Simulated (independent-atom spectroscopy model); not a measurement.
## ThS₂: microprobe k-ratios

Material: ThS₂, density 7.353 g/cm³ (from a cell in the Crystallography Open Database). k-ratios are calculated against notional pure-element standards by Monte Carlo with 8000 tracks; absorption is included, secondary fluorescence is not, and H to Be give no line.

Input settings:

```yaml
task: "epma"
elements: ["Th", "S"]
counts: [1, 2]
density: 7.353   # g/cm^3
beam_energy: 10.0   # keV
take_off_angle: 40   # deg
```

Beam 10 keV at normal incidence, take-off angle 40°.

| line | mass share (%) | k-ratio | k / mass fraction | escaping fraction | mean depth (nm) |
| --- | --- | --- | --- | --- | --- |
| Th Mα | 78.3 | 0.673 | 0.86 | 0.90 | 110 |
| S Kα | 21.7 | 0.273 | 1.26 | 0.87 | 120 |

Run: 0.37 s of CPU time on 1 thread of Intel(R) Xeon(R) Processor @ 2.60GHz (shared host), peak memory 0.87 GiB. The time includes the standards where they had not yet been cached.
